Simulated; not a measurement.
An input:

Input:
```yaml
crystal:
  lattice:
    - [4.26, 0.0, 0.0]
    - [0.0, 4.26, 0.0]
    - [0.0, 0.0, 4.26]
  atoms:
    - { symbol: Sn, position: [0.0, 0.0, 0.0] }
    - { symbol: O, position: [0.5, 0.5, 0.5] }
    - { symbol: Mg, position: [0.5, 0.5, 0.0] }
    - { symbol: Mg, position: [0.5, 0.0, 0.5] }
    - { symbol: Mg, position: [0.0, 0.5, 0.5] }
kpoints:
  mp_grid: { grid: [6, 6, 6] }
basis: { xc_grid: 2 }
hamiltonian:
  xc: pbe
  pseudopotentials: { kind: paw }
scf:
  occupations: { method: gaussian, width: 0.05 }
relax:
  f_tol: 0.02
  max_steps: 150
  cell: {}
output: { eigenvalues: true }
```

Question: How many symmetry operations and irreducible k-points will the run report?

Answer: 48 operations, 20 of 216 k-points.

Question: With a cutoff of 420 eV, how many plane waves at Γ in the starting cell, before it relaxes?

Answer: 1503.

It took roughly 21 core-seconds on shared server cores.

Space group Pm-3m (anti-perovskite). The start of the workflow was typed in or built on a structure type; neither database checked (COD, Materials Project) lists it. Whether it is the stable phase at ambient conditions was not checked. Symmetry was held in the PBE relaxation; whether a distortion lowers the energy is not shown. Scalar-relativistic: spin–orbit coupling is off unless named, which matters more the heavier the elements.

Potentials: the later of the program's two PAW sets.

The program is a plane-wave DFT code.
